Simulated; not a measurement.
An input:

Input:
```yaml
crystal:
  lattice:
    - [0.0, 1.7315828849, 1.7315828849]
    - [1.7315828849, 0.0, 1.7315828849]
    - [1.7315828849, 1.7315828849, 0.0]
  atoms:
    - { symbol: Ni, position: [0.0, 0.0, 0.0], spin: 0.66 }
kpoints:
  mp_grid: { grid: [20, 20, 20] }
  band_path:
    path:
      - [[0.0, 0.0, 0.0], [0.5, 0.0, 0.5], [0.625, 0.25, 0.625]]  # Γ-X-U
      - [[0.375, 0.375, 0.75], [0.0, 0.0, 0.0], [0.5, 0.5, 0.5], [0.5, 0.25, 0.75], [0.5, 0.0, 0.5]]  # K-Γ-L-W-X
    npoints: 18
basis: { xc_grid: 2 }
hamiltonian:
  xc: pbesol
  pseudopotentials: { kind: paw }
magnetization: { spin_polarized: true }
scf:
  n_extra_bands: 9
  convergence: { dr2_threshold: 0.0000000001 }
  occupations: { method: gaussian, width: 0.1 }
checkpoint: { write: metal.run }
output:
  forces: true
  stress: true
  eigenvalues: true
  cutoff_correction: 700 eV
  dos:
    e_range: [-15.0, 12.0]
    de: 0.05
    nscf_kmesh: { grid: [31, 31, 31] }
    projected: { site_lists: { cell: [Ni] } }
```

Question: How many symmetry operations and irreducible k-points will the run report?

Answer: 48 operations, 256 of 8000 k-points.

Question: With a cutoff of 420 eV, how many plane waves at Γ?

Answer: 181.

It took roughly 24 core-seconds on shared server cores.

Space group Fm-3m (fcc (Cu type)). The PBEsol relaxation kept the symmetry of its start. The final state is ferromagnetic, chosen from 3 collinear starts compared on coarse meshes (ties went to the first, and starts can fall back to one state), not a proven ground state. Textbook magnetic order: ferromagnetic.

Potentials: the later of the program's two PAW sets.

The program is a plane-wave DFT code.
